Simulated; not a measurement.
C:
Space group P4₃2₁2 (No. 96); a = b = 3.7957 Å, c = 4.6723 Å, α = β = γ = 90.00°

```csv
atom,site,symmetry,x,y,z
C,4a,..2,0.4239,0.4239,0.0000
C,8b,1,0.3329,0.1212,0.2164
```

Relaxed at zero pressure with the unnamed program at the r²SCAN level (PAW).

Q: The volume is lowered by 9 % and shape and atoms relax at that volume. What pressure results, and how do the axes share the change?

A: 46.1 GPa; a -2.8 %, b -2.8 %, c -3.6 %; the energy rises by 67 meV/atom.

Q: The gap sampled on the k-mesh is 5.38 eV before. And after?

A: 5.51 eV.

Q: Give the new structure.

A: 
Space group P4₃2₁2 (No. 96); a = 3.6884 Å, b = 3.6884 Å, c = 4.5028 Å, α = 90.00°, β = 90.00°, γ = 90.00°

```
atom  site  symmetry       x       y       z
----  ----  --------  ------  ------  ------
C       4a       ..2  0.4236  0.4236  0.0000
C       8b         1  0.3329  0.1205  0.2204
```

The phase is kept; no other phase was compared at this pressure.

Space group P4_32_12. The start of the workflow was typed in or built on a structure type; neither database checked (COD, Materials Project) lists it. It is not the phase usual at ambient conditions (space group No. 194, 227). The cell was relaxed with r²SCAN under the symmetry of its start; its stability against distortions is not shown here.

Potentials: the earlier of the program's two PAW sets. The files were generated under PBE; for other functionals the program regenerates the frozen cores, and for LDA and PBEsol the local potential too.
